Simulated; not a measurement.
KNbO₃:
```yaml
crystal:
  lattice:
    - [2.82887, 1.63325, 2.31640]
    - [-2.82887, 1.63325, 2.31640]
    - [0.00000, -3.26650, 2.31640]
  atoms:
    - { symbol: K, position: [0.98573, 0.98573, 0.98573] }
    - { symbol: Nb, position: [0.49633, 0.49633, 0.49633] }
    - { symbol: O, position: [0.96950, 0.47096, 0.47096] }
    - { symbol: O, position: [0.47096, 0.96950, 0.47096] }
    - { symbol: O, position: [0.47096, 0.47096, 0.96950] }
```

This is the PBEsol-relaxed structure. Tensor components refer to the Cartesian frame of this cell.

**Question.** All from PBEsol (plane waves, PAW), unless another level is named. Predict the highest zone-centre frequency (without LO–TO term).

**Answer.** 568 cm⁻¹.

**Question.** Next, the Poisson's ratio?

**Answer.** 0.34.

**Question.** Give the elastic constants (relaxed ions, GPa).

**Answer.** C11 = 237, C12 = 95.3, C13 = 71.9, C14 = -31.3, C33 = 236, C44 = 34.3.

Space group R3m. This is a known low-temperature phase of the composition, computed here at zero pressure and temperature. The PBEsol relaxation kept the symmetry of its start; of distortions, only those at the zone centre were tested. The run is not spin-polarised.

Potentials: the later of the program's two PAW sets.
